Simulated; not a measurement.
The relaxed structure here is a generated cell of Ta: the first start was made by placing the elements on the sites of a structure type, and the end was not matched to a known phase here, so it may be hypothetical. Known forms of Ta include space group No. 229.

A relaxed structure of Ta. Space group Fd-3m (No. 227), diamond type. Calculation: PBE (plane waves to 420 eV, PAW, scalar-relativistic).

Space group Fd-3m, origin choice 1 (No. 227); a = b = c = 6.103 Å, α = β = γ = 90.00°

| atom | site | symmetry | x | y | z |
|---|---|---|---|---|---|
| Ta | 8a | -43m | 0.0000 | 0.0000 | 0.0000 |
(The calculation used a cell of 2 atoms; values per cell refer to that cell.)

| Item | Value |
|---|---|
| Volume per atom | 28.42 Å³ |
| Density | 10.57 g/cm³ |
| Band gap | no gap (metallic) |
| Density of states at the Fermi level | about 1.7 states/eV/atom (0.05 eV Fermi–Dirac broadening, 13×13×13 k-mesh) |
| Shortest distances | Ta–Ta 2.64 Å |
| k-mesh | 13×13×13 |

No spin polarisation in the result.

The run could not lower the symmetry of its start; a shaken copy of this end point relaxes with PBE to Im-3m (No. 229), 2.89 eV/atom lower.
